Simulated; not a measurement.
A starting guess for Ru:

```
CELL_PARAMETERS angstrom
      1.35300    -2.34346     0.00000
      1.35300     2.34346     0.00000
      0.00000     0.00000     4.28200
ATOMIC_POSITIONS crystal
  Ru 0.33000 0.67000 0.25000
  Ru 0.67000 0.33000 0.75000
```

What pressure and largest force component does plane-wave PAW PBEsol find here?

-6.2 GPa and 0.18 eV/Å.

Cell and atoms are relaxed under the start's symmetry. What changes?

The volume shrinks by 1.8 % and the energy changes by -7 meV/atom; space group P6_3/mmc (from Cmcm). Structure at the end of this relaxation, on a 14×14×8 k-mesh:
```
CELL_PARAMETERS angstrom
      1.34614    -2.33138     0.00000
      1.34614     2.33138     0.00000
      0.00000     0.00000     4.24639
ATOMIC_POSITIONS crystal
  Ru 0.33332 0.66668 0.25000
  Ru 0.66668 0.33332 0.75000
```

The PBEsol relaxation could not break the symmetry of its start (Cmcm), but could rise to the higher symmetry of hcp. The run is not spin-polarised.

Potentials: the earlier of the program's two PAW sets. The files were generated under PBE; for other functionals the program regenerates the frozen cores, and for LDA and PBEsol the local potential too.
